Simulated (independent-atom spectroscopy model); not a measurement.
Simulated without chemical shifts from Dirac-Slater cross sections, dipole angular factors and TPP-2M paths; analyser transmission is flat. The TPP-2M gap parameter is set to 0, which shortens the paths if the solid is an insulator. At this photon energy non-dipole terms are ignored and TPP-2M is extrapolated. Listed are full shells bound by more than 14 eV, with kinetic energy above 150 eV and area above 1 % of the strongest (a doublet is listed only if both partners pass the cuts on binding and kinetic energy, and then whole if its stronger partner passes 1 %); Auger lines and the 2s levels of N, O and F are left out, and shallow levels are bands in real solids. Conditions: photon energy 9251.7 eV, 45° between source and analyser; density 4.527 g/cm³.

**Question.** Every element of the compound shows at least one peak. Which elements are present, and in what ratio?

```
binding energy (eV)  relative intensity
               32.1                 1.0
               33.3                0.73
               95.6                 7.6
              153.2                 4.0
              378.6                 1.1
              528.2                 6.5
              537.5                 4.7
              766.4                24.4
              812.7                14.2
              940.0                17.5
             1559.0                 3.3
             3608.4                11.0
             4132.0               100.0
             4380.0                56.9
             4698.0                51.8
```

In this model the signal per atom, relative to the largest, is 1.00 for the peak at 4132.0, 0.442 for the peak at 3608.4, 0.134 for the peak at 1559.0.

**Answer.** KAlSb₄. Assignments: 32.1 Sb 4d5/2, 33.3 Sb 4d3/2, 95.6 Sb 4p, 153.2 Sb 4s, 378.6 K 2s, 528.2 Sb 3d5/2, 537.5 Sb 3d3/2, 766.4 Sb 3p3/2, 812.7 Sb 3p1/2, 940.0 Sb 3s, 1559.0 Al 1s, 3608.4 K 1s, 4132.0 Sb 2p3/2, 4380.0 Sb 2p1/2, 4698.0 Sb 2s. Intensity over signal per atom gives Sb 100.0/1.00 ≈ 100, K 11.0/0.442 ≈ 25, Al 3.3/0.134 ≈ 25, in the ratio 4 : 1 : 1.
